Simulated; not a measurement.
## How much do the gradients of Na4NbInSi3O12 depend on the method?

Cell: a Materials Project structure (computed, not necessarily an observed phase), atoms as given.

Space group R3c:H (No. 161); a = 9.2400, c = 22.4875 Å, γ = 120.00°.

```csv
site,Wyckoff,site symmetry,x,y,z
Na1,18b,1,0.3050,0.3458,0.5807
Na7,6a,3.,0.0000,0.0000,0.4953
Nb,6a,3.,0.0000,0.0000,0.6468
In,6a,3.,0.0000,0.0000,0.3498
Si,18b,1,0.9606,0.3319,0.5845
O19,18b,1,0.2189,0.0335,0.3102
O25,18b,1,0.8038,0.9694,0.6931
O31,18b,1,0.0101,0.8239,0.4124
O37,18b,1,0.9672,0.1547,0.5884
```

One atom of each set is listed; the run and its k-mesh use a cell of 42 atoms with edges of 9.20, 9.20, 9.20 Å.

First run. Method: Kohn–Sham DFT, PBE, plane waves and PAW, scalar-relativistic, 420 eV cutoff, Γ-centred 3×3×3 k-points, Fermi–Dirac smearing 0.02 eV.

| site | V_zz (10²¹ V/m²) | η |
| --- | --- | --- |
| Na1 | -0.88 | 0.39 |
| Na7 | -1.05 | 0.00 |
| Nb | 1.05 | 0.00 |
| In | 6.17 | 0.00 |
| Si | 2.76 | 0.69 |
| O19 | 6.08 | 0.34 |
| O25 | 5.80 | 0.05 |
| O31 | 6.10 | 0.41 |
| O37 | 5.96 | 0.03 |

Second run. The same atoms and settings, except that the functional is r2SCAN and the cutoff is 500 eV.

Question: Given the first result, estimate the second.

Answer: 

| site | V_zz | η | change of V_zz |
| --- | --- | --- | --- |
| Na1 | -0.92 | 0.33 | -0.04 |
| Na7 | -1.06 | 0.00 | -0.01 |
| Nb | 0.99 | 0.00 | -0.06 |
| In | 6.09 | 0.00 | -0.08 |
| Si | 2.82 | 0.68 | +0.06 |
| O19 | 5.71 | 0.35 | -0.37 |
| O25 | 5.82 | 0.05 | +0.02 |
| O31 | 5.96 | 0.45 | -0.14 |
| O37 | 5.98 | 0.03 | +0.02 |

The largest change of V_zz is on O19, from 6.08 to 5.71. In per cent, |V_zz| changes by +1 to +4 on Na, -6 on Nb, -1 on In, +2 on Si, -6 to 0 on O (all sites that start above 0.5).

Without spin–orbit coupling (the program notes it for In and Nb) the gradients can shift by some per cent, and by up to a factor of two, as the program warns.
For the first run: The largest force is 0.4 eV/Å, so the atoms aren't at the calculated equilibrium and relaxing them would move these values.
For the second run: At this cell the r2SCAN pressure is -5 GPa, so with r2SCAN the cell would shrink if it were relaxed. The entry's cell may itself be off. The largest force is 0.3 eV/Å, so the atoms aren't at the calculated equilibrium and relaxing them would move these values.

Timing: of two timed runs behind this (inputs of 42 atoms), the shorter took 86 s of wall time and the longer 3.1 min, on one thread of Intel Xeon Platinum 8375C (Ice Lake). Launch command: `dft run input.yaml --threads 1 --pin off --max-ram 2560MiB --backend cpu --events-out ev --progress --plain --runs-dir out`. The hosts were shared, so the times are rough. The program was a development build.
